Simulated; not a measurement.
LaGa₂ (space group P6/mmm)

```
CELL_PARAMETERS angstrom
      4.33246     0.00000     0.00000
     -2.16623     3.75202     0.00000
      0.00000     0.00000     4.45995
ATOMIC_POSITIONS crystal
  La 0.00000 0.00000 0.00000
  Ga 0.33333 0.66667 0.50000
  Ga 0.66667 0.33333 0.50000
```

The slice is a (0001) plane (indices of the conventional cell) through the point (0.667, 0.333, 0.500) (fractional), spanned by u = [110] and v = [1 -1 0] in vectors of this cell: u (4.33 Å) and v (7.50 Å, at 90° to u). It covers one period; positions are fractions (u, v).

All values below come from PBE (plane waves to 420 eV, PAW, scalar-relativistic). k mesh 12×12×11. These are valence fields of a PAW run, semicore shells included where kept as valence: close to a nucleus they are smooth pseudo fields. LaGa2 is run without spin polarisation. LaGa2 was relaxed with its symmetry unable to fall.

Three fields on this plane, each scaled to ten steps between its own extremes (0 low, 9 high; the total valence density on a logarithmic scale, the potential cut 8 eV below its top; x marks points blanked near nuclei; v = 0 in the bottom row):

Map A
```
|xxxx577656775xxx|
|xxxx564333465xxx|
|xxx56531113565xx|
|7788641000146887|
|8998641000146899|
|xx5664210124665x|
|xxx46542224564xx|
|xxxx576545675xxx|
|xxxx588767885xxx|
|xxxx697545796xxx|
|xxxx98xxxxx89xxx|
|xxx79xxxxxxx97xx|
|x4697xxxxxxx7964|
|66895xxxxxxx5986|
|56775xxxxxxx5776|
|33465xxxxxxx5643|
|113565xxxxx56531|
|0014688777886410|
|0014689989986410|
|0124665xxx566421|
|224564xxxxx46542|
|45675xxxxxxx5765|
|67885xxxxxxx5887|
|45796xxxxxxx6975|
|xxx89xxxxxxx98xx|
|xxxx97xxxxx79xxx|
|xxxx7964x4697xxx|
|xxxx598666895xxx|
```

Map B
```
|xxxx754434457xxx|
|xxxx643222346xxx|
|xxx75321012357xx|
|9986421000124689|
|9986421000124689|
|xx9753100013579x|
|xxx86421112468xx|
|xxxx754333457xxx|
|xxxx865555568xxx|
|xxxx987888789xxx|
|xxxx99xxxxx99xxx|
|xxx99xxxxxxx99xx|
|x9889xxxxxxx9889|
|66678xxxxxxx8766|
|34457xxxxxxx7544|
|22346xxxxxxx6432|
|012357xxxxx75321|
|0012468999864210|
|0012468999864210|
|0013579xxx975310|
|112468xxxxx86421|
|33457xxxxxxx7543|
|55568xxxxxxx8655|
|88789xxxxxxx9878|
|xxx99xxxxxxx99xx|
|xxxx99xxxxx99xxx|
|xxxx9889x9889xxx|
|xxxx876666678xxx|
```

Map C
```
|xxxx379999973xxx|
|xxxx589999985xxx|
|xxx47999999974xx|
|0147999999999741|
|2357999999999753|
|xx0589999999850x|
|xxx06999999960xx|
|xxxx489999984xxx|
|xxxx278777872xxx|
|xxxx255313552xxx|
|xxxx22xxxxx22xxx|
|xxx12xxxxxxx21xx|
|x0342xxxxxxx2430|
|66761xxxxxxx1676|
|99973xxxxxxx3799|
|99985xxxxxxx5899|
|999974xxxxx47999|
|9999974101479999|
|9999975323579999|
|9999850xxx058999|
|999960xxxxx06999|
|99984xxxxxxx4899|
|77872xxxxxxx2787|
|13552xxxxxxx2553|
|xxx22xxxxxxx22xx|
|xxxx21xxxxx12xxx|
|xxxx2430x0342xxx|
|xxxx167666761xxx|
```

Assign the maps to these fields: electron localisation function (ELF); valence electron density; electrostatic potential energy of an electron, from the cell's mean.

A is the electron localisation function (ELF); B is the valence electron density; C is the electrostatic potential energy of an electron, from the cell's mean.
